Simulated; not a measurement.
Relaxed structures of ScSi for which phonons were computed (DFPT at Γ and, for small cells, zone-boundary points). All values below come from PBEsol (plane waves to 420 eV, PAW, scalar-relativistic).

| structure | E − E(Cmmm, oS8) (eV/atom) | V (Å³/atom) |
|---|---|---|
| Pm-3m, cP2, CsCl type | 0.20 | 17.65 |
| Cmmm, oS8 | 0.00 | 16.79 |
| Immm, oI4 | 0.15 | 18.77 |

Task: Which of them are dynamically unstable at the sampled points?

Result: 
- Pm-3m, cP2, CsCl type: weakly unstable (a mode this soft can shift with k-mesh and smearing), lowest mode about 30i cm⁻¹
- Cmmm, oS8: nothing beyond 15i cm⁻¹
- Immm, oI4: unstable, lowest mode about 155i cm⁻¹

1 run with a doubtful electronic state, a coarser numerical grid, an end not at rest or a source that can't be used is left out; one of them points to a structure below all those listed. Each run could gain symmetry but not lose that of its start, so entries can be saddle points. All of these are generated cells (placed on structure types, drawn at random, substituted or restacked) that were not matched to a known phase here. The real structure of this composition may not be among these, and whether this composition forms is not checked here. Static energies at zero pressure. Each cell has its own k-point mesh; energy differences are given only to the digits this allows. No spin polarisation in the result.
